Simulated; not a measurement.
### Question
Each is relaxed and computed with DFT-LDA with PAW potentials. Which is the only metal?
(A) SiO2, P3_121 (O on 6c, Si on 3a)
(B) SiB2Mo5, I4/mcm (Mo on 16l, Mo on 4c, B on 8h, Si on 4a)
(C) In2Si2O7, C2/m (Pearson symbol mS22)
(D) Te2Mo, P6_3/mmc (Mo on 2c, Te on 4f)

### Answer
B, SiB2Mo5, I4/mcm (Mo on 16l, Mo on 4c, B on 8h, Si on 4a). SiB2Mo5: metal; Te2Mo: gap 0.64 eV (indirect); SiO2: gap 5.83 eV (indirect); In2Si2O7: gap 3.07 eV (direct). Standing as an ambient phase not checked: SiB2Mo5, I4/mcm (Mo on 16l, Mo on 4c, B on 8h, Si on 4a); In2Si2O7, C2/m (Pearson symbol mS22). Weakly bound layers, chains or molecules computed without a dispersion correction, so cells and soft constants are ill determined: Te2Mo, P6_3/mmc (Mo on 2c, Te on 4f). All cells were relaxed under the symmetry of their starts (and spin orders); stability against distortions was not tested throughout. Rows with no word on spin ran without spin polarisation. Scalar-relativistic: spin–orbit coupling is off unless named, which matters more the heavier the elements.

Potentials: the later of the program's two PAW sets.
